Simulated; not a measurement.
Mg$_{2}$Si (fluorite or antifluorite type, space group No. 225) at seven volumes, DFT-HSE06 with PAW potentials, scaled uniformly. One row is withheld.

```csv
V (Å³/atom),P (GPa),gap on the k-mesh (eV)
19.299,6.60,0.45
19.935,?,?
20.571,1.88,0.53
21.208,0.00,0.56
21.844,-1.62,0.59
22.480,-3.02,0.62
23.116,-4.22,0.64
```

### Question
Fit the shown pressures and predict the withheld one.

### Answer
P = (3/2)B₀(x^(7/2) − x^(5/2))[1 + (3/4)(B′ − 4)(x − 1)] with x = (V₀/V)^(2/3). Least squares on the six rows gives V₀ = 21.208 Å³/atom, B₀ = 58.1 GPa, B′ = 3.95. At V = 19.935, x = 1.0421 and P = 4.06 GPa. The run itself gave 4.06 GPa.

### Question
Do the same for the gap.

### Answer
A parabola in y = ln(V/V₀) gives E_g = 0.56 + (1.0)y + (-1)y² eV; at y = -0.0619 that is 0.49 eV. The run gave 0.49 eV.

Space group Fm-3m (fluorite or antifluorite type). The cell was relaxed with HSE06 under the symmetry of its start.

Potentials: the later of the program's two PAW sets.
